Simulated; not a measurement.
A run. Input:

Input:
```yaml
crystal:
  lattice:
    - [4.9697124492, 0.0, 0.0]
    - [-2.4848562246, 4.3038972305, 0.0]
    - [0.0, 0.0, 7.8380211357]
  atoms:
    - { symbol: Mg, position: [0.3333333333, 0.6666666667, 0.0608687941] }
    - { symbol: Mg, position: [0.6666666667, 0.3333333333, 0.9391312059] }
    - { symbol: Mg, position: [0.6666666667, 0.3333333333, 0.5608687941] }
    - { symbol: Mg, position: [0.3333333333, 0.6666666667, 0.4391312059] }
    - { symbol: Si, position: [0.0, 0.0, 0.0] }
    - { symbol: Si, position: [0.0, 0.0, 0.5] }
    - { symbol: Cu, position: [0.1683056542, 0.3366113083, 0.75] }
    - { symbol: Cu, position: [0.8316943458, 0.6633886917, 0.25] }
    - { symbol: Cu, position: [0.8316943458, 0.1683056542, 0.25] }
    - { symbol: Cu, position: [0.1683056542, 0.8316943458, 0.75] }
    - { symbol: Cu, position: [0.6633886917, 0.8316943458, 0.75] }
    - { symbol: Cu, position: [0.3366113083, 0.1683056542, 0.25] }
kpoints:
  mp_grid: { grid: [10, 10, 6] }
hamiltonian:
  xc: r2scan
  pseudopotentials: { kind: paw }
scf:
  occupations: { method: gaussian, width: 0.05 }
relax:
  f_tol: 0.01
  max_steps: 60
  cell: { stress_tol: 0.015 }
output: { eigenvalues: true }
```

Output (shortened):

```
Pseudopotential: Mg, paw, valence charge 10
Pseudopotential: Si, paw, valence charge 4
Pseudopotential: Cu, paw, valence charge 19
Functional definition: r2SCAN
Crystal: 12 atoms, lattice volume = 167.648 Å³
Basis set: ecut = 500 eV, 4223 PW (Γ), exchange–correlation on 160×160×240 points (64 copies of the dense FFT grid, shifted against one another)
Bands: 98, of which v1, the nominal top of the filled ones, is band 81 counted from 1 (80 counted from 0)
Symmetry: 24 space group operations
Space group: P63/mmc (ITA 194), of the structure as read, at distance tolerance 5.5e-5 Å
k-points: 56 of 600
SCF iter   1: F=—  HF=-48774.182320 eV  |F-HF|=—  |Δ(HF+E_count)|=         —  Δρ=3.13e-2  dr2=1.06e0  dr2_τ=1.89e-2  ethr=1.77e-3  ⟨swp⟩=5.8  Hψ=20170  notcnv=0  defer=29
preconditioner: auto → Kerker (q_TF=auto, 2.713 Å⁻¹)
SCF iter   2: F=—  HF=-48774.201778 eV  |F-HF|=—  |Δ(HF+E_count)|=   1.95e-2  Δρ=1.77e-2  dr2=2.44e-1  dr2_τ=7.10e-3  ethr=6.57e-4  ⟨swp⟩=2.2  Hψ=8779  notcnv=0  defer=580
SCF iter   3: F=—  HF=-48774.095563 eV  |F-HF|=—  |Δ(HF+E_count)|=   1.06e-1  Δρ=6.92e-3  dr2=7.61e-2  dr2_τ=2.96e-4  ethr=1.51e-4  ⟨swp⟩=2.0  Hψ=9262  notcnv=0  defer=580
SCF iter   4: F=—  HF=-48774.079590 eV  |F-HF|=—  |Δ(HF+E_count)|=   1.60e-2  Δρ=1.30e-3  dr2=4.90e-3  dr2_τ=3.92e-5  ethr=4.70e-5  ⟨swp⟩=1.3  Hψ=6358  notcnv=0  defer=573
SCF iter   5: F=—  HF=-48774.080377 eV  |F-HF|=—  |Δ(HF+E_count)|=   7.87e-4  Δρ=9.85e-4  dr2=1.19e-3  dr2_τ=8.46e-6  ethr=3.02e-6  ⟨swp⟩=2.0  Hψ=7083  notcnv=0  defer=573
SCF iter   6: F=—  HF=-48774.080472 eV  |F-HF|=—  |Δ(HF+E_count)|=   9.46e-5  Δρ=3.89e-4  dr2=3.14e-4  dr2_τ=6.20e-7  ethr=7.37e-7  ⟨swp⟩=2.0  Hψ=7098  notcnv=0  defer=573
SCF iter   7: F=—  HF=-48774.080443 eV  |F-HF|=—  |Δ(HF+E_count)|=   2.90e-5  Δρ=1.14e-4  dr2=3.39e-5  dr2_τ=1.03e-7  ethr=1.94e-7  ⟨swp⟩=2.0  Hψ=6951  notcnv=0  defer=573
SCF iter   8: F=—  HF=-48774.080527 eV  |F-HF|=—  |Δ(HF+E_count)|=   8.47e-5  Δρ=1.56e-5  dr2=8.25e-7  dr2_τ=3.85e-9  ethr=2.09e-8  ⟨swp⟩=2.0  Hψ=7196  notcnv=0  defer=573
SCF iter   9: F=-48774.080527 eV  HF=-48774.080527 eV  |F-HF|=1.50e-8  |Δ(HF+E_count)|=   1.10e-7  Δρ=4.60e-6  dr2=4.86e-8  dr2_τ=3.73e-10  ethr=6.17e-11  ⟨swp⟩=8.3  Hψ=28342  notcnv=0
SCF 1 converged in 9 iterations: F = -48774.080527 eV  dr2 = 4.86e-8
relax step   1: F+E_penalty+E_count = -48774.08052721 eV  Δ(F+E_penalty+E_count) = +0.000e0 eV  max|allowed force component| = 7.447e-4 eV/Å  Δτ_max = 0.0000 Å  P = +0.112 GPa  Ω = 167.648 Å³  (9 SCF iters, dr2 threshold 1.00e-7 eV, accepted)
Crystal: 12 atoms, lattice volume = 167.778 Å³
iter 1 solved again at ethr=7.16e-8 eV; its pass at ethr=3.10e-3 eV (dr2=1.16e-4 eV) is discarded
SCF iter   1: F=—  HF=-48774.080540 eV  |F-HF|=—  |Δ(HF+E_count)|=         —  Δρ=3.06e-4  dr2=1.03e-4  dr2_τ=1.60e-4  ethr=7.16e-8  ⟨swp⟩=2.0  Hψ=20719  notcnv=0
preconditioner: auto → Kerker (q_TF=auto, 2.712 Å⁻¹)
SCF iter   2: F=—  HF=-48774.080760 eV  |F-HF|=—  |Δ(HF+E_count)|=   2.19e-4  Δρ=2.34e-4  dr2=4.28e-5  dr2_τ=7.98e-7  ethr=6.33e-8  ⟨swp⟩=2.0  Hψ=10029  notcnv=0
SCF iter   3: F=—  HF=-48774.080746 eV  |F-HF|=—  |Δ(HF+E_count)|=   1.36e-5  Δρ=4.84e-5  dr2=4.46e-6  dr2_τ=5.76e-8  ethr=2.64e-8  ⟨swp⟩=2.0  Hψ=7531  notcnv=0
SCF iter   4: F=—  HF=-48774.080746 eV  |F-HF|=—  |Δ(HF+E_count)|=   3.34e-8  Δρ=2.04e-5  dr2=6.78e-7  dr2_τ=1.46e-8  ethr=2.75e-9  ⟨swp⟩=2.0  Hψ=7624  notcnv=0
SCF iter   5: F=—  HF=-48774.080747 eV  |F-HF|=—  |Δ(HF+E_count)|=   4.17e-7  Δρ=2.14e-5  dr2=4.35e-7  dr2_τ=1.62e-9  ethr=4.18e-10  ⟨swp⟩=2.0  Hψ=7679  notcnv=0
SCF iter   6: F=-48774.080747 eV  HF=-48774.080747 eV  |F-HF|=2.06e-8  |Δ(HF+E_count)|=   5.84e-9  Δρ=4.87e-6  dr2=4.14e-8  dr2_τ=2.05e-10  ethr=7.53e-11  ⟨swp⟩=3.1  Hψ=19715  notcnv=0
the search or the solves at the SCF's close seem to have found levels that the self-consistency loop had missed (the run counts 1) …
SCF 2 converged in 6 iterations: F = -48774.080747 eV  dr2 = 4.14e-8
relax step   2: F+E_penalty+E_count = -48774.08074677 eV  Δ(F+E_penalty+E_count) = -2.196e-4 eV  max|allowed force component| = 6.153e-3 eV/Å  Δτ_max = 0.0006 Å  P = +0.028 GPa  Ω = 167.778 Å³  energy of the carried Pulay correction = -4.217e-5 eV  (6 SCF …
Crystal: 12 atoms, lattice volume = 167.844 Å³
iter 1 solved again at ethr=3.21e-8 eV; its pass at ethr=3.10e-3 eV (dr2=5.21e-5 eV) is discarded
SCF iter   1: F=—  HF=-48774.080559 eV  |F-HF|=—  |Δ(HF+E_count)|=         —  Δρ=1.87e-4  dr2=4.66e-5  dr2_τ=8.80e-5  ethr=3.21e-8  ⟨swp⟩=2.4  Hψ=21064  notcnv=0
preconditioner: auto → Kerker (q_TF=auto, 2.712 Å⁻¹)
SCF iter   2: F=—  HF=-48774.080693 eV  |F-HF|=—  |Δ(HF+E_count)|=   1.34e-4  Δρ=1.30e-4  dr2=1.61e-5  dr2_τ=3.50e-7  ethr=2.87e-8  ⟨swp⟩=2.0  Hψ=9696  notcnv=0
SCF iter   3: F=—  HF=-48774.080659 eV  |F-HF|=—  |Δ(HF+E_count)|=   3.43e-5  Δρ=5.83e-5  dr2=6.16e-6  dr2_τ=9.71e-8  ethr=9.92e-9  ⟨swp⟩=2.0  Hψ=7524  notcnv=0
SCF iter   4: F=—  HF=-48774.080767 eV  |F-HF|=—  |Δ(HF+E_count)|=   1.07e-4  Δρ=2.05e-5  dr2=1.33e-6  dr2_τ=1.15e-8  ethr=3.80e-9  ⟨swp⟩=2.6  Hψ=9350  notcnv=0
SCF iter   5: F=—  HF=-48774.080766 eV  |F-HF|=—  |Δ(HF+E_count)|=   1.10e-7  Δρ=1.16e-5  dr2=2.90e-7  dr2_τ=1.47e-9  ethr=8.20e-10  ⟨swp⟩=2.0  Hψ=8450  notcnv=0
SCF iter   6: F=—  HF=-48774.080766 eV  |F-HF|=—  |Δ(HF+E_count)|=   6.04e-8  Δρ=3.68e-6  dr2=2.31e-8  dr2_τ=1.27e-10  ethr=1.79e-10  ⟨swp⟩=2.0  Hψ=7485  notcnv=0
SCF iter   7: F=-48774.080766 eV  HF=-48774.080766 eV  |F-HF|=5.52e-9  |Δ(HF+E_count)|=   2.12e-9  Δρ=2.36e-6  dr2=8.30e-9  dr2_τ=4.98e-11  ethr=5.94e-12  ⟨swp⟩=4.1  Hψ=17807  notcnv=0
SCF 3 converged in 7 iterations: F = -48774.080766 eV  dr2 = 8.30e-9
relax step   3: F+E_penalty+E_count = -48774.08076638 eV  Δ(F+E_penalty+E_count) = -1.961e-5 eV  max|allowed force component| = 2.893e-3 eV/Å  Δτ_max = 0.0016 Å  P = -0.010 GPa  Ω = 167.844 Å³  energy of the carried Pulay correction = -6.342e-5 eV  (7 SCF …
Crystal: 12 atoms, lattice volume = 167.844 Å³
iter 1 solved again at ethr=2.01e-7 eV; its pass at ethr=3.10e-3 eV (dr2=3.25e-4 eV) is discarded
SCF iter   1: F=—  HF=-48774.080662 eV  |F-HF|=—  |Δ(HF+E_count)|=         —  Δρ=5.96e-5  dr2=1.18e-7  dr2_τ=8.52e-9  ethr=2.01e-7  ⟨swp⟩=3.0  Hψ=32670  notcnv=0
preconditioner: auto → Kerker (q_TF=auto, 2.712 Å⁻¹)
SCF iter   2: F=—  HF=-48774.080808 eV  |F-HF|=—  |Δ(HF+E_count)|=   1.46e-4  Δρ=3.02e-5  dr2=3.04e-8  dr2_τ=3.39e-7  ethr=7.30e-11  ⟨swp⟩=2.8  Hψ=10408  notcnv=0
SCF iter   3: F=—  HF=-48774.080825 eV  |F-HF|=—  |Δ(HF+E_count)|=   1.65e-5  Δρ=2.71e-6  dr2=7.30e-9  dr2_τ=2.25e-10  ethr=1.88e-11  ⟨swp⟩=2.0  Hψ=8467  notcnv=0
SCF iter   4: F=—  HF=-48774.080825 eV  |F-HF|=—  |Δ(HF+E_count)|=   3.73e-9  Δρ=7.43e-7  dr2=1.34e-9  dr2_τ=2.69e-11  ethr=4.51e-12  ⟨swp⟩=2.0  Hψ=7496  notcnv=0
SCF iter   5: F=—  HF=-48774.080825 eV  |F-HF|=—  |Δ(HF+E_count)|=  3.93e-10  Δρ=4.89e-7  dr2=6.47e-10  dr2_τ=5.21e-12  ethr=1.00e-12  ⟨swp⟩=2.2  Hψ=9698  notcnv=0
SCF iter   6: F=—  HF=-48774.080825 eV  |F-HF|=—  |Δ(HF+E_count)|=  7.28e-11  Δρ=2.42e-7  dr2=1.12e-10  dr2_τ=2.48e-12  ethr=1.00e-12  ⟨swp⟩=1.2  Hψ=5507  notcnv=0
SCF iter   7: F=—  HF=-48774.080825 eV  |F-HF|=—  |Δ(HF+E_count)|=  2.91e-11  Δρ=1.56e-7  dr2=2.17e-11  dr2_τ=3.99e-13  ethr=1.00e-12  ⟨swp⟩=1.0  Hψ=5488  notcnv=0
SCF iter   8: F=-48774.080825 eV  HF=-48774.080825 eV  |F-HF|=1.46e-11  |Δ(HF+E_count)|=  2.91e-11  Δρ=2.96e-8  dr2=9.30e-13  dr2_τ=1.58e-13  ethr=1.00e-12  ⟨swp⟩=5.1  Hψ=21136  notcnv=0
SCF 4 converged in 8 iterations: F = -48774.080825 eV  dr2 = 9.30e-13
relax step   4: F+E_penalty+E_count = -48774.08082453 eV  Δ(F+E_penalty+E_count) = -5.814e-5 eV  max|allowed force component| = 2.923e-3 eV/Å  Δτ_max = 0.0000 Å  P = -0.010 GPa  Ω = 167.844 Å³  stress off target by 1.26e-2 GPa  SCF on the basis re-selected at …
basis re-selected at this cell: Δ(F+E_penalty+E_count) = -5.814e-5 eV, ΔP = +0.000 GPa vs the last step
the relaxation is at rest under the 24 symmetry operations that the run kept from its start: a minimum is not shown …
SCF converged after 8 iterations
Free energy (F): -48774.080825 eV
Harris-Foulkes:  -48774.080825 eV  (|F-HF|=1.46e-11)
Internal energy: -48774.075215 eV  (E = F + TS)
E sigma→0 (E₀):  -48774.078020 eV
Entropy (-TS):   -0.005610 eV (-0.467 meV/atom)
Fermi energy:    12.298772 eV
--- Per-component energies (eV) ---
  E_band       = -4046.548720
  E_kinetic    = 2185.928714
  E_local      = -36209.893403  (includes V_loc(G=0)·N_el)
  E_nonlocal   = 2783.098738
  E_hartree    = 15617.352453
  E_xc         = -720.749507
  E_vxc        = -1017.787719  (∫ρ·V_xc dr)
  E_paw        = -12275.349486  (= ΣΔE_a)
  E_vpaw       = -3093.226782  (= ΣTr[D̂ρ^β])
  E_aug_tail   = 0.000918  (compensation charges beyond the density's cutoff)
  E_vtau       = 70.625842  (kinetic-family band-sum trace: ∫τ·v_τ [+ j·A + Jᵃ·Aᵃ] dr)
  E_ewald      = -20152.399295
  E_core_change = -2.064346  (= ΣΔE_core)
  E_smearing   = -0.005610  (= −TS)
  E_closure    = 0.000000  (closes the sum)
  Σ components = -48774.080825   (vs F -48774.080825, Δ=0.00e0)
  [band-id]    e_kinetic+e_local+e_nonlocal+2·e_hartree+e_vxc+e_vpaw+e_augmentation_tail+e_vtau = -4046.548787   (vs E_band -4046.548720, Δ=-6.77e-5)
--- Forces (eV/Å), atoms counted from 1 ---
  atom   1  Mg     0.00000000     0.00000000     0.00292297
  atom   2  Mg     0.00000000     0.00000000    -0.00292297
  atom   3  Mg     0.00000000     0.00000000     0.00292297
  atom   4  Mg     0.00000000     0.00000000    -0.00292297
  atom   5  Si     0.00000000     0.00000000     0.00000000
  atom   6  Si     0.00000000     0.00000000     0.00000000
  atom   7  Cu     0.00000000    -0.00123466     0.00000000
  atom   8  Cu     0.00000000     0.00123466     0.00000000
  atom   9  Cu     0.00106925    -0.00061733     0.00000000
  atom  10  Cu    -0.00106925     0.00061733     0.00000000
  atom  11  Cu     0.00106925     0.00061733     0.00000000
  atom  12  Cu    -0.00106925    -0.00061733     0.00000000
  max |Σ_I F_I| component: 1.84e-17 eV/Å
--- Stress (GPa, compression-positive) ---
       -0.008191       0.000000       0.000000
        0.000000      -0.008191       0.000000
        0.000000       0.000000      -0.012639
  P = ⅓ Tr σ = -0.0097 GPa (-0.097 kbar)
--- Band table (eV; the first three rows and the last of 56) ---
  k-point 0: bands = ["-104.8272", "-104.8272", "-104.8169", "-104.8169", "-104.8169", "-104.8169", "-66.4249", "-66.4235", "-66.4218", "-66.4204", "-60.6866", "-60.6865", "-60.6837", "-60.6836", "-60.6726", "-60.6726", "-60.6726", "-60.6726", "-60.6262", …
  k-point 1: bands = ["-104.8272", "-104.8272", "-104.8169", "-104.8169", "-104.8169", "-104.8169", "-66.4248", "-66.4236", "-66.4216", "-66.4204", "-60.6866", "-60.6865", "-60.6837", "-60.6836", "-60.6726", "-60.6726", "-60.6726", "-60.6726", "-60.6262", …
  k-point 2: bands = ["-104.8272", "-104.8272", "-104.8169", "-104.8169", "-104.8169", "-104.8169", "-66.4246", "-66.4240", "-66.4213", "-66.4206", "-60.6865", "-60.6865", "-60.6837", "-60.6836", "-60.6726", "-60.6726", "-60.6726", "-60.6726", "-60.6262", …
  k-point 55: bands = ["-104.8230", "-104.8230", "-104.8211", "-104.8211", "-104.8169", "-104.8169", "-66.4234", "-66.4234", "-66.4219", "-66.4219", "-60.6790", "-60.6790", "-60.6773", "-60.6773", "-60.6726", "-60.6726", "-60.6503", "-60.6503", "-60.6373", …
--- Relaxed structure (3 steps of the walk, 3 accepted, 1 SCFs on fresh bases) ---
  F+E_penalty+E_count = -48774.08082453 eV   max|allowed force component| = 2.923e-3 eV/Å   (the final SCF, on the basis selected at the relaxed cell)
  cell:  # Å, volume = 167.8437 Å³
    - [4.975213670582584, 0.0, 0.0]
    - [-2.487606835291292, 4.308661427980142, 0.0]
    - [0.0, 0.0, 7.829803574816301]
  atoms:
    - { symbol: Mg, position: [0.3333333333333334, 0.666666666666667, 0.06074672910149259] }
    - { symbol: Mg, position: [0.6666666666666669, 0.3333333333333334, 0.9392532708985074] }
    - { symbol: Mg, position: [0.6666666666666669, 0.3333333333333334, 0.5607467291014926] }
    - { symbol: Mg, position: [0.3333333333333334, 0.666666666666667, 0.4392532708985074] }
    - { symbol: Si, position: [0.0, 0.0, 0.0] }
    - { symbol: Si, position: [0.0, 0.0, 0.5] }
    - { symbol: Cu, position: [0.16832707011624953, 0.336654140232499, 0.75] }
    - { symbol: Cu, position: [0.8316729298837506, 0.6633458597675012, 0.25] }
    - { symbol: Cu, position: [0.8316729298837505, 0.16832707011624953, 0.25] }
    - { symbol: Cu, position: [0.16832707011624953, 0.8316729298837506, 0.75] }
    - { symbol: Cu, position: [0.6633458597675012, 0.8316729298837506, 0.75] }
    - { symbol: Cu, position: [0.33665414023249896, 0.16832707011624953, 0.25] }
```

Cost: very roughly 11 core-minutes on shared cores.

Space group P6_3/mmc. The first step of the workflow began from a Materials Project structure, measured or hypothetical; the Crystallography Open Database copy checked does not list it. Whether it is the stable phase at ambient conditions was not checked. The r²SCAN relaxation kept the symmetry of its start; whether a distortion lowers the energy is not shown. No spin polarisation was allowed.

Potentials: the later of the program's two PAW sets.

The program is a plane-wave DFT code.
